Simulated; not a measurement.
Relaxed Bi$_{2}$Se$_{3}$ (Bi2Te3 type, space group R-3m):

```
Bi2Se3
1.0
    2.04070     1.17820     9.22188
   -2.04070     1.17820     9.22188
    0.00000    -2.35639     9.22188
Bi Se
2 3
Cartesian
  0.00000   0.00000  11.11752
  0.00000   0.00000  16.54811
  0.00000   0.00000   0.00000
  0.00000   0.00000   5.74936
  0.00000   0.00000  21.91627
```

In this cell atom 1 (Bi, nearest neighbour Se at 2.835 Å; its periodic images, 4.08 Å or more away, move with it) is moved by s along Cartesian [110], unit vector (0.707, 0.707, 0.000); all other atoms and the cell stay fixed.

Computed with PBEsol-D3(BJ) (plane waves to 420 eV, PAW, scalar-relativistic). k mesh 8×8×8 (Γ-centred), Fermi-Dirac smearing 0.05 eV. Energies are smeared free energies. With partly filled bands, energies and forces of such displacements shift with the k mesh and the smearing. At this level undisplaced Bi2Se3 has a gap of only 0.03 eV, less than the smearing width. Bi2Se3 was relaxed with its symmetry unable to fall. Spin-orbit coupling is left out, though Bi is heavy. ΔE is measured from the undisplaced structure. The last digit holds for this mesh only.

```tsv
s (Å)	ΔE (meV/cell)
-0.280	withheld
-0.224	91.3
-0.168	50.0
-0.112	21.7
-0.056	5.3
0.000	0.0
0.056	5.2
0.112	20.6
0.168	46.1
0.224	82.0
0.280	128.8
```

Fit a polynomial form (powers 2, 3, 4) to the given rows and predict ΔE at s = -0.280.

Least squares on the 10 given rows: ΔE = (1671)·s² + (-412.8)·s³ + (1113)·s⁴, in meV/cell with s in Å; root-mean-square residual 0.02 meV/cell. At -0.280 the fit gives 146.9 meV/cell; the calculation gives 146.8 meV/cell, so the extrapolation is off by 0.1 (+0.1 %). The quadratic term alone would give 131.0 meV/cell.

(A displaced cell: forces are minus the slopes of the energy, force constants its curvatures, and phonons follow from these.)
